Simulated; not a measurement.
Is this MgSnI2 stable against decomposition?

Method: DFT PBE, scalar-relativistic, plane waves, PAW. Settings: cutoff 420 eV, Γ-centred meshes spaced at most about 0.3 Å⁻¹, and about 0.25 Å⁻¹ or finer for metals (2π included), Gaussian smearing. No spin polarisation.

The zero of energy is the elements' standard structures at the same level; no fitted shifts are applied. The references include grey tin.

Temperature and zero-point effects are left out. No dispersion correction is applied, so the spacing and binding between layers, chains or molecules are poorly described (MgI2 P-3m1). These runs have no spin–orbit coupling, which can matter for I. The reference form of I is held partly by dispersion forces, which this level lacks.

The competitors are the elements and 9 reference phases of this chemical system (from databases or known types, among them Mg2Sn, Mg3Sn, Mg9Sn5, MgI2, MgSn, MgSn2, MgSn3, SnI2), relaxed at the same level; other known phases may be missing.

The candidate was reached from: ordered mixture on the cation sites of caesium chloride.

Space group P4/mmm (No. 123). a = 5.597 Å, b = 5.597 Å, c = 3.960 Å, α = 90.00°, β = 90.00°, γ = 90.00°
```csv
atom,site,symmetry,x,y,z
Mg,1c,4/mmm,0.5000,0.5000,0.0000
Sn,1a,4/mmm,0.0000,0.0000,0.0000
I,2e,mmm.,0.5000,0.0000,0.5000
```

The lowest competing mixture at this composition:

```tsv
phase	space group	source	share of atoms	ΔE_f (eV/atom)
Sn	-	element	0.2500	0.000
MgI2	P-3m1 (No. 164)	Materials Project	0.7500	-1.068
```

Problem. What are the hull's energy here, the candidate's formation energy and its margin?

Solution. The hull lies at -0.801 eV/atom, the weighted sum of the last column. The candidate has -0.081 eV/atom, which is 0.72 eV/atom above it. The candidate matches no cell in the subsets of the Crystallography Open Database and the Materials Project at hand. A phase this far over the hull is unlikely to be made.
